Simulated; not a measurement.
The relaxed structure here is a generated cell of Mo: the first start was made by placing the elements on the sites of a structure type, and the end was not matched to a known phase here, so it may be hypothetical. Known forms of Mo include space group No. 229.

One stationary structure of Mo. The numbers are results of PBE (plane waves to 420 eV, PAW, scalar-relativistic), not measurements.

```
CELL_PARAMETERS angstrom
      5.06696     0.00000     0.00000
      0.00000     5.06696     0.00000
      0.00000     0.00000     5.06696
ATOMIC_POSITIONS crystal
  Mo 0.15633 0.15633 0.15633
  Mo 0.65633 0.34367 0.84367
  Mo 0.84367 0.65633 0.34367
  Mo 0.34367 0.84367 0.65633
  Mo 0.84367 0.84367 0.84367
  Mo 0.34367 0.65633 0.15633
  Mo 0.15633 0.34367 0.65633
  Mo 0.65633 0.15633 0.34367
```

**Question.** Find the space group and the Wyckoff positions (tolerance 0.01 Å).

**Answer.** Space group Pa-3 (No. 205); a = b = c = 5.067 Å, α = β = γ = 90.00°

| atom | site | symmetry | x | y | z |
|---|---|---|---|---|---|
| Mo | 8c | .3. | 0.1563 | 0.1563 | 0.1563 |

**Question.** Give the shortest distances between elements (the closest pairs, up to four, under 3.6 Å).

**Answer.** Mo–Mo 2.71 Å.

```yaml
volume_per_atom: 16.26 Å³
band_gap: no gap (metallic)
Density of states at the Fermi level: about 0.60 states/eV/atom (0.05 eV Fermi–Dirac broadening, 9×9×9 k-mesh)
```

No spin polarisation in the result.

The run could not lose the symmetry of its start; a randomly shaken copy of 8 atoms returns to this structure.
